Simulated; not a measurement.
## Calculated with an electronic-structure code: Sr2ZnSb2, settings compared

Run with:

```bash
dft run input.yaml --threads 1 --pin off --max-ram 2560MiB --backend cpu --events-out ev --progress --plain --runs-dir out
```

Input:

```yaml
crystal:
  lattice:
    - [0.0, 0.0, 6.686413]
    - [6.789019, -3.454748, 3.343207]
    - [6.789019, 3.454748, -3.343207]
  atoms:
    - { symbol: Sr, position: [0.29777, 0.06494, 0.66048] }
    - { symbol: Sr, position: [0.70223, 0.93506, 0.33952] }
    - { symbol: Sr, position: [0.20223, 0.66048, 0.06494] }
    - { symbol: Sr, position: [0.79777, 0.33952, 0.93506] }
    - { symbol: Sb, position: [0.29336, 0.81765, 0.40437] }
    - { symbol: Sb, position: [0.70664, 0.18235, 0.59563] }
    - { symbol: Sb, position: [0.20664, 0.40437, 0.81765] }
    - { symbol: Sb, position: [0.79336, 0.59563, 0.18235] }
    - { symbol: Zn, position: [0.25, 0.5, 0.5] }
    - { symbol: Zn, position: [0.75, 0.5, 0.5] }
  symmetry: { tolerance: 0.0003 }
kpoints:
  mp_grid: { grid: [4, 4, 4], shift: [0, 0, 0] }
magnetization:
  spin_polarized: false
scf:
  occupations: { method: cold, width: 0.0213 }
hamiltonian:
  pseudopotentials: { kind: paw }
  xc: pbe
basis:
  ecutwfc: 420
output:
  forces: true
  stress: true
  eigenvalues: true
  write_density: true
  write_potential: true
  elf: true
  volumetric_format: npy
```

Origin of the cell: a known structure type with other elements, at an estimated volume, so it need not be a known compound.

Output of this run (shortened):

```
Pseudopotentials: kind: paw
Pseudopotential: Sr, paw, valence charge 10, recommended cutoff 420 eV (normal), Sr.paw
Pseudopotential: Sb, paw, valence charge 15, recommended cutoff 420 eV (normal), Sb.paw
Pseudopotential: Zn, paw, valence charge 12, recommended cutoff 420 eV (normal), Zn.paw
Functional definition: PBE
  exchange = pbe_x(kappa = kappa, mu = beta*pi^2/3)
  correlation = pbe_c(beta = beta)
Crystal: 10 atoms, lattice volume = 313.651 Å³
Basis set: ecut = 420 eV, 6111 PW (Γ), exchange–correlation on 90×120×120 points (8 copies of the dense FFT grid, shifted against one another)
Bands: 75, of which v1, the nominal top of the filled ones, is band 62 counted from 1 (61 counted from 0)
Symmetry: 8 space group operations
Space group: Ibam (ITA 72), of the structure as read, at distance tolerance 2.0e-3 Å
[… 7 lines left out …]
Initial density: superposition of atomic densities (neutral atoms: chi_scale 0, normalization atom), corrected by the library's trained network
Functional: x = pbe(κ = 0.804, μ = 0.219515), c = pbe(β = 0.066725)
SCF iter   1: F=—  HF=-46761.112576 eV  Δρ=1.08e-3  dr2=5.94e-3  defer=15
SCF iter   2: F=—  HF=-46761.113096 eV  S|Δr|=   2.57e-7  Δρ=6.05e-4  dr2=9.85e-4  defer=116
SCF iter   3: F=—  HF=-46761.113310 eV  S|Δr|=   4.54e-7  Δρ=3.04e-4  dr2=2.75e-4  defer=116
SCF iter   4: F=—  HF=-46761.113507 eV  S|Δr|=   1.42e-7  Δρ=1.90e-4  dr2=8.13e-5  defer=116
SCF iter   5: F=—  HF=-46761.113540 eV  S|Δr|=   3.46e-8  Δρ=4.99e-5  dr2=1.13e-5  defer=116
SCF iter   6: F=—  HF=-46761.113545 eV  S|Δr|=   1.69e-8  Δρ=2.27e-5  dr2=1.52e-6  defer=116
SCF iter   7: F=-46761.113545 eV  HF=-46761.113545 eV  S|Δr|=   1.57e-8  Δρ=5.26e-6  dr2=8.22e-8
SCF 1 converged in 7 iterations: F = -46761.113545 eV  dr2 = 8.22e-8
SCF converged after 7 iterations
Stability not checked: this state was not tested for a lower state beside it, because cold or Methfessel-Paxton smearing, or corrected tetrahedra, fill the levels in a way that the test cannot read (fill_not_monotonic; […]
Free energy (F): -46761.113545 eV
F+E_penalty+E_count: -46761.113545 eV  (lagrangian_ev)
Harris-Foulkes:  -46761.113545 eV  (|F-HF|=2.82e-9)
Internal energy: -46761.113545 eV  (E = F + TS)
E sigma→0 (E₀):  -46761.113545 eV
Fermi energy:    8.346272 eV
--- Per-component energies (eV) ---
  E_band       = -1083.344564
  E_kinetic    = 2077.494592
  E_local      = -14841.657172  (includes V_loc(G=0)·N_el)
  E_nonlocal   = 3482.745523
  E_hartree    = 6139.220733
  E_xc         = -1525.403836
  E_vxc        = -1142.754925  (∫ρ·V_xc dr)
  E_paw        = -32737.102385  (= ΣΔE_a)
  E_vpaw       = -2937.627819  (= ΣTr[D̂ρ^β])
  E_aug_tail   = -0.000719  (compensation charges beyond the density's cutoff)
  E_ewald      = -9356.410281
  E_smearing   = 0.000000  (= −TS)
  E_count      = -0.000000  (occupations off the electron count; not in F)
  Σ components = -46761.113545   (vs F -46761.113545, Δ=0.00e0)
--- Forces (eV/Å), atoms counted from 1 ---
[… 5 lines left out …]
  atom   6  Sb    -0.677190     0.596517    -0.000000
  atom   7  Sb     0.677190     0.596517    -0.000000
  atom   8  Sb    -0.677190    -0.596517     0.000000
  atom   9  Zn     0.000000     0.000000     0.000000
  atom  10  Zn    -0.000000     0.000000     0.000000
  max |Σ_I F_I| component: 1.11e-16 eV/Å
--- Stress (GPa, compression-positive) ---
        1.822057       0.000000       0.000000
        0.000000       1.661124       0.000000
        0.000000       0.000000       2.806578
  P = ⅓ Tr σ = 2.0966 GPa (20.966 kbar)
```

The same input was run again with these changes:

1. `basis.xc_grid` default → 3; `scf.eigensolver.kind` default → davidson; `basis.precision` default → f64; `accuracy` default → low
2. `kpoints.mp_grid.shift` [0, 0, 0] → [0.5, 0.5, 0.5]
3. `scf.initial_density.chi_scale` default → 0.1; `scf.eigensolver.kind` default → davidson
4. `scf.convergence.dr2_threshold` default → 1.0e-05; `scf.occupations.width` 0.0213 → default; `scf.occupations.method` cold → tetrahedron_uncorrected

```tsv
run	end	SCF iterations	P (GPa)	max force component (eV/Å)	moment (μB)	ΔE(σ→0) (meV/atom)
base	converged	7	2.10	0.677	–	0
1	converged	7	2.10	0.677	–	0.00
2	converged	7	2.10	0.674	–	-0.66
3	converged	11	2.10	0.677	–	0.00
4	converged	6	2.10	0.677	–	0.00
```

Energies are compared only where functional, datasets, charge and starting cell are the same.

Caveats of the base run: no spin-orbit coupling, though heavy elements are present.

Run 2: the k mesh keeps only part of the crystal's symmetry.
Run 4: the SCF threshold is loose for forces.

The base run ran for 42 s on 1 thread of Arm Neoverse V1, on a shared host, peak memory 0.72 GiB, from the program's own first density.
